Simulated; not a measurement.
# Convergence of Y3Mg with the k-point mesh

These are results of an electronic-structure code, DFT PBE, scalar-relativistic, plane waves, PAW, not measurements.

```xyz
4
Lattice="4.9459 0.0000 0.0000 0.0000 4.9459 0.0000 0.0000 0.0000 4.9459" Properties=species:S:1:pos:R:3 pbc="T T T"
Y     2.4730    2.4730    0.0000
Y     2.4730    0.0000    2.4730
Y     0.0000    2.4730    2.4730
Mg    0.0000    0.0000    0.0000
```

The plane-wave cutoff is 420 eV, the occupation rule is Gaussian smearing, 0.1 eV and the spin treatment is unpolarised.

The atoms are held and the k-point mesh is swept. Energies are extrapolated to zero smearing and count from the reference run, 12×12×12. The cell isn't necessarily relaxed at this level. The meshes are Γ-centred. Pressure is positive in compression.

```csv
mesh,ΔE (meV/atom),P (GPa),irreducible points
1×1×1,-515,-15.49,1
2×2×2,?,?,?
4×4×4,-18.8,-0.32,10
6×6×6,3.31,-0.11,20
8×8×8,?,?,?
10×10×10,-0.76,-0.15,56
12×12×12,0.00,-0.13,84
```

Problem. Fill in the withheld rows.

Solution. The withheld rows:

```csv
mesh,ΔE (meV/atom),P (GPa),irreducible points
2×2×2,-27.6,-0.34,4
8×8×8,0.07,-0.12,35
```

Run times: 7 timed runs behind this (PBE single point; inputs of 4 atoms) needed 0.56 to 5.6 s of wall time each (median 2.2 s), on 2 threads (processor not recorded). The program was a development build.
